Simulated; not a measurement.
NaCuO$_{2}$:
```cif
data_Cu2Na2O4
_chemical_formula_sum 'Na2 Cu2 O4'
_space_group_name_H-M_alt 'C2/m'
_space_group_IT_number 12
_space_group_name_Hall '-C 2y'
_cell_length_a 6.38794
_cell_length_b 2.72917
_cell_length_c 6.07683
_cell_angle_alpha 90.000
_cell_angle_beta 120.751
_cell_angle_gamma 90.000
loop_
_space_group_symop_operation_xyz
  'x, y, z'
  '-x, -y, -z'
  '-x, y, -z'
  'x, -y, z'
  'x+1/2, y+1/2, z'
  '-x+1/2, -y+1/2, -z'
  '-x+1/2, y+1/2, -z'
  'x+1/2, -y+1/2, z'
loop_
_atom_site_label
_atom_site_type_symbol
_atom_site_symmetry_multiplicity
_atom_site_Wyckoff_symbol
_atom_site_fract_x
_atom_site_fract_y
_atom_site_fract_z
_atom_site_occupancy
Na1 Na 2 c 0.50000 0.50000 0.50000 1
Cu1 Cu 2 a 0.00000 0.00000 0.00000 1
O1 O 4 i 0.06814 0.50000 0.22702 1
```
(The calculation used a cell of 4 atoms; values per cell refer to that cell.)

Relaxed with r²SCAN.

Question: Which orbitals make up the states near the band edges at the r²SCAN level (PAW)?

Answer: Top 1 eV of the valence band: O 2p 67 %, Cu 3d 30 %. Bottom 1 eV of the conduction band: O 2p 56 %, Cu 3d 38 %. Projections are on Löwdin-orthogonalised atomic valence shells; empty p or d shells of many metals are not among them.

Question: Tabulate the density of states.

Answer: States/eV per cell of 4 atoms, in 0.25 eV bins, energy from the valence-band maximum.

| E (eV) | total | O 2p | Cu 3d | Cu 4s |
|---|---|---|---|---|
| -6.45 | 0.00 | 0.00 | 0.00 | 0.00 |
| -6.20 | 0.21 | 0.10 | 0.09 | 0.00 |
| -5.95 | 2.09 | 1.15 | 0.75 | 0.12 |
| -5.70 | 2.28 | 1.19 | 0.92 | 0.09 |
| -5.45 | 4.40 | 1.98 | 2.25 | 0.06 |
| -5.20 | 3.20 | 1.43 | 1.66 | 0.01 |
| -4.95 | 1.94 | 1.02 | 0.83 | 0.02 |
| -4.70 | 0.73 | 0.43 | 0.25 | 0.00 |
| -4.45 | 2.63 | 1.51 | 0.94 | 0.07 |
| -4.20 | 5.19 | 2.51 | 2.46 | 0.05 |
| -3.95 | 4.26 | 2.26 | 1.81 | 0.04 |
| -3.70 | 3.47 | 1.64 | 1.69 | 0.04 |
| -3.45 | 3.11 | 1.67 | 1.32 | 0.03 |
| -3.20 | 3.06 | 1.28 | 1.69 | 0.02 |
| -2.95 | 2.06 | 0.62 | 1.38 | 0.01 |
| -2.70 | 3.68 | 0.76 | 2.85 | 0.01 |
| -2.45 | 2.49 | 0.71 | 1.72 | 0.01 |
| -2.20 | 3.96 | 1.16 | 2.51 | 0.19 |
| -1.95 | 3.37 | 1.53 | 1.61 | 0.12 |
| -1.70 | 6.77 | 3.25 | 3.09 | 0.26 |
| -1.45 | 4.63 | 3.01 | 1.42 | 0.10 |
| -1.20 | 4.92 | 3.41 | 1.31 | 0.08 |
| -0.95 | 2.84 | 2.10 | 0.67 | 0.01 |
| -0.70 | 2.09 | 1.38 | 0.65 | 0.00 |
| -0.45 | 3.44 | 2.20 | 1.13 | 0.00 |
| -0.20 | 3.07 | 2.05 | 0.96 | 0.00 |
| 0.05 | 0.12 | 0.09 | 0.04 | 0.00 |
| 0.30 | 0.00 | 0.00 | 0.00 | 0.00 |
| 0.55 | 0.00 | 0.00 | 0.00 | 0.00 |
| 0.80 | 0.01 | 0.00 | 0.00 | 0.00 |
| 1.05 | 0.65 | 0.32 | 0.27 | 0.00 |
| 1.30 | 1.61 | 0.87 | 0.64 | 0.00 |
| 1.55 | 3.32 | 1.91 | 1.24 | 0.00 |
| 1.80 | 0.80 | 0.48 | 0.29 | 0.00 |
| 2.05 | 0.94 | 0.59 | 0.32 | 0.00 |
| 2.30 | 0.67 | 0.44 | 0.23 | 0.00 |
| 2.55 | 0.00 | 0.00 | 0.00 | 0.00 |
| 2.80 | 0.00 | 0.00 | 0.00 | 0.00 |
| 3.05 | 0.00 | 0.00 | 0.00 | 0.00 |
| 3.30 | 0.00 | 0.00 | 0.00 | 0.00 |
| 3.55 | 0.00 | 0.00 | 0.00 | 0.00 |
| 3.80 | 0.00 | 0.00 | 0.00 | 0.00 |
| 4.05 | 0.00 | 0.00 | 0.00 | 0.00 |
| 4.30 | 0.00 | 0.00 | 0.00 | 0.00 |
| 4.55 | 0.00 | 0.00 | 0.00 | 0.00 |
| 4.80 | 0.02 | 0.00 | 0.00 | 0.00 |
| 5.05 | 0.07 | 0.00 | 0.00 | 0.02 |
| 5.30 | 0.11 | 0.01 | 0.00 | 0.03 |
| 5.55 | 0.15 | 0.01 | 0.01 | 0.04 |

The first step of the workflow began from a Materials Project structure, measured or hypothetical; the Crystallography Open Database files this formula in space group No. 12, but the cells were not matched. Whether it is the stable phase at ambient conditions was not checked. The r²SCAN relaxation kept the symmetry of its start; of distortions, only those at the zone centre were tested. No spin polarisation was allowed. No Hubbard U is applied.

Potentials: the later of the program's two PAW sets.
